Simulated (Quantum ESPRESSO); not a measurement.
```xyz
10
Lattice="0.0000 5.3325 5.3325 5.3325 0.0000 5.3325 5.3325 5.3325 0.0000" Properties=species:S:1:pos:R:3 pbc="T T T"
Cs     7.9987     7.9987     7.9987
Cs     2.6662     2.6662     2.6662
Na     5.3325     5.3325     5.3325
Sc     0.0000     0.0000     0.0000
Cl     2.5091     5.3325     5.3325
Cl     8.1558     5.3325     5.3325
Cl     5.3325     2.5091     5.3325
Cl     5.3325     8.1558     5.3325
Cl     5.3325     5.3325     2.5091
Cl     5.3325     5.3325     8.1558
```
The geometry is a computed Materials Project entry, not a measured one. It is Cs2NaScCl6 in Fm-3m; whether this form has been observed was not checked. Stability against distortions was not tested. The run has no spin polarisation.

A lattice sum over point charges, one formal value an element (Cs +1, Na +1, Sc +3, Cl -1), with no Sternheimer factor, costs far less than a self-consistent run. Taken along the main axis of each site's self-consistent tensor, it gives:

| site | V along that axis, point charges (a.u.) |
|---|---|
| Cl (atoms 5, 6, 7, 8, 9, 10) | 0.049 |

Problem. How do the values of a PBE PAW density (pw.x of a modified build of Quantum ESPRESSO, JTH datasets) with the all-electron reconstruction of Petrilli and co-workers compare?

Solution. 
```tsv
site	Vzz, PAW (a.u.)	PAW over point charges
Cl	0.623	13
```
  Cores are frozen. Against all-electron runs on small test molecules, this scheme's |Vzz| missed by −3 to −9 % on Cl.
